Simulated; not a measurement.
Task: Each is relaxed and computed with LDA in a plane-wave PAW code. Which is the only one with a gap?
A) LuAlB4, Cmmm (Pearson symbol oS24)
B) BP, zinc blende
C) SiB2Mo5, I4/mcm (Mo on 16l, Mo on 4c, B on 8h, Si on 4a)
D) MoP, P-6m2 (Mo on 1a, P on 1f)

Result: B, BP, zinc blende. BP: gap 1.14 eV (indirect); SiB2Mo5: metal; MoP: metal; LuAlB4: metal. Standing as an ambient phase not checked: SiB2Mo5, I4/mcm (Mo on 16l, Mo on 4c, B on 8h, Si on 4a); LuAlB4, Cmmm (Pearson symbol oS24). All cells were relaxed under the symmetry of their starts (and spin orders); stability against distortions was not tested throughout. Rows with no word on spin ran without spin polarisation. Spin–orbit coupling is left out wherever it is not named.

Potentials: the later of the program's two PAW sets.
